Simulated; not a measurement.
Phonons of a relaxed structure of InP by density-functional perturbation theory (low response-accuracy setting, no LO–TO term) at Γ and zone-boundary points with q components 0 or ½ of the primitive reciprocal vectors. The numbers are results of PBE (plane waves to 420 eV, PAW, scalar-relativistic), not measurements. Γ-centred k-mesh 10×10×10, Fermi–Dirac smearing 0.05 eV. The values are rounded to 5 cm⁻¹; in metals and narrow-gap cells they move by 10 % and more with mesh and smearing.

```
InP
1.0
    0.00000     2.97946     2.97946
    2.97946     0.00000     2.97946
    2.97946     2.97946     0.00000
P In
1 1
Cartesian
  4.46918   4.46918   4.46918
  0.00000   0.00000   0.00000
```

Space group F-43m (No. 216), zinc blende type.

```json
[
 {"q": "Γ", "wavenumbers (cm⁻¹; i marks imaginary)": "0 (×3), 285 (×3)"},
 {"q": "L (½, 0, 0)", "wavenumbers (cm⁻¹; i marks imaginary)": "55 (×2), 160, 290 (×2), 310"},
 {"q": "X (½, ½, 0)", "wavenumbers (cm⁻¹; i marks imaginary)": "65 (×2), 170, 300 (×2), 305"}
]
```

**Question.** What do these wavenumbers say about the structure?

**Answer.** No instability shows at these points (nothing beyond 15i cm⁻¹, the threshold used here). Other wavevectors were not sampled, so this does not prove stability.

No spin polarisation in the result.
